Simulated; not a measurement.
Na2BrCl as one 4-atom ordering (R-3m) on the rocksalt lattice, relaxed with r2SCAN, was run in a PAW code under altered settings. All numbers are computed, without spin polarisation but where a row says otherwise.

```
Cl Br Na
1.0
     2.04360    1.17988    6.67511
    -2.04360    1.17988    6.67511
     0.00000   -2.35975    6.67511
Cl Br Na
1 1 2
Direct
  0.00000 0.00000 0.00000
  0.50000 0.50000 0.50000
  0.25427 0.25427 0.25427
  0.74573 0.74573 0.74573
```

The base run's other keys:
```yaml
kpoints:
  mp_grid: { grid: [4, 4, 4] }
hamiltonian:
  xc: hse06
scf:
  occupations: { method: fixed }
  n_extra_bands: 5
```

It takes 11 iterations with 1901 plane waves at 420 eV and 13 k points, and leaves a mean stress of +0.55 GPa. The gap over this mesh is 5.528 eV. It ran on 4 threads of Intel(R) Xeon(R) Platinum 8375C CPU @ 2.90GHz (Ice Lake), with other jobs on the host.

Outcomes, with energy and stress as changes against the base:

| setting | outcome | ΔF (meV/atom) | Δ mean stress (GPa) | gap on the mesh (eV) | iterations | wall time |
| --- | --- | --- | --- | --- | --- | --- |
| PBE hybrid, exx coeff 0.75, omega 0.1 1/Å | converged | – | -1.1 | 9.182 | 18 | 24 s |
| PBE hybrid, exx coeff 0.1, omega 0.5 1/Å | converged | – | +0.4 | 4.549 | 9 | 20 s |
| scf.occupations: methfessel_paxton 0.001 | converged | 0.0 | 0.0 | 5.528 | 11 | 21 s |
| scf.occupations: gaussian 0.5 | converged | 0.0 | 0.0 | 5.528 | 11 | 19 s |

A dash marks a value that wasn't obtained or can't be compared. Stress is positive in compression. The base took 20 s.

- PBE hybrid, exx coeff 0.75, omega 0.1 1/Å. That is 75 % exact exchange, screened with ω = 0.1 1/Å, against HSE06's 25 % screened at 0.208 1/Å. The mean stress moves by -1.1 GPa and the gap on the mesh by +3.654 eV (to 9.182). Totals of different functionals aren't comparable. The program warns that on this mesh the truncation of the exchange isn't bounded, so part of the change can be an error of the mesh.
- PBE hybrid, exx coeff 0.1, omega 0.5 1/Å. That is 10 % exact exchange, screened with ω = 0.5 1/Å, against HSE06's 25 % screened at 0.208 1/Å. The mean stress moves by +0.4 GPa and the gap on the mesh by -0.979 eV (to 4.549). Totals of different functionals aren't comparable.

Within 1 meV an atom, 0.1 GPa and 0.005 eV of the base stay: scf.occupations: methfessel_paxton 0.001; scf.occupations: gaussian 0.5.

The runs are scalar-relativistic, without spin-orbit coupling.

The program warns that its thresholds are loose for a hybrid's stress.
